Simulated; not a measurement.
According to the unnamed program at the r²SCAN+D4 level (PAW), PI2 in the triclinic phase (P-1; P on 2i, I on 2i, I on 2i) relaxes to a = 4.527 Å, b = 7.170 Å, c = 7.410 Å, α = 80.7°, β = 74.1°, γ = 81.4°. Against the elements it lies at -0.069 eV/atom, with no fitted shifts.

The Kohn–Sham gap is 1.88 eV (direct). The electron mass is 0.57, 1.2, 2.2 mₑ (principal values).

The workflow started from an entry of the Crystallography Open Database (COD, 120 K). Its standing as an ambient phase is unchecked. The r²SCAN+D4 relaxation kept the symmetry of its start; its stability against distortions is not shown here. The references are the lowest solids computed at this level, not always the standard phases. Spin–orbit coupling is left out wherever it is not named.

Potentials: the later of the program's two PAW sets.
